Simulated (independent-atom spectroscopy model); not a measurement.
Peak areas are calculated for a homogeneous solid (computed cross sections, dipole angular factors, TPP-2M paths, tabulated binding energies of the elements, no chemical shifts). The TPP-2M gap parameter is set to 0, which shortens the paths if the solid is an insulator. At this photon energy non-dipole terms are ignored and TPP-2M is extrapolated. Listed are full shells bound by more than 14 eV, with kinetic energy above 150 eV and area above 1 % of the strongest (a doublet is listed only if both partners pass the cuts on binding and kinetic energy, and then whole if its stronger partner passes 1 %); Auger lines and the 2s levels of N, O and F are left out, and shallow levels are bands in real solids. Conditions: photon energy 5414.7 eV, 54.7° between source and analyser; density 8.322 g/cm³.

Q: Every element of the compound shows at least one peak. Which elements are present, and in what ratio?

| binding energy (eV) | relative intensity |
| --- | --- |
| 24.1 | 3.7 |
| 30.8 | 2.2 |
| 49.3 | 2.5 |
| 100.0 | 5.4 |
| 103.5 | 2.9 |
| 159.5 | 6.8 |
| 160.0 | 34.3 |
| 308.2 | 28.3 |
| 343.5 | 15.7 |
| 432.4 | 14.0 |
| 532.0 | 16.1 |
| 1116.4 | 36.2 |
| 1143.2 | 19.4 |
| 1299.0 | 36.9 |
| 1351.0 | 91.2 |
| 1392.0 | 66.2 |
| 1741.0 | 100.0 |
| 1923.0 | 51.9 |
| 2128.0 | 38.3 |

In this model the signal per atom, relative to the largest, is 1.00 for the peak at 1741.0, 0.369 for the peak at 1299.0, 0.0536 for the peak at 532.0.

A: HoGaO₃. Assignments: 24.1 Ho 5p3/2, 30.8 Ho 5p1/2, 49.3 Ho 5s, 100.0 Ga 3p3/2, 103.5 Ga 3p1/2, 159.5 Ga 3s, 160.0 Ho 4d, 308.2 Ho 4p3/2, 343.5 Ho 4p1/2, 432.4 Ho 4s, 532.0 O 1s, 1116.4 Ga 2p3/2, 1143.2 Ga 2p1/2, 1299.0 Ga 2s, 1351.0 Ho 3d5/2, 1392.0 Ho 3d3/2, 1741.0 Ho 3p3/2, 1923.0 Ho 3p1/2, 2128.0 Ho 3s. Intensity over signal per atom gives Ho 100.0/1.00 ≈ 100, Ga 36.9/0.369 ≈ 100, O 16.1/0.0536 ≈ 300, in the ratio 1 : 1 : 3.
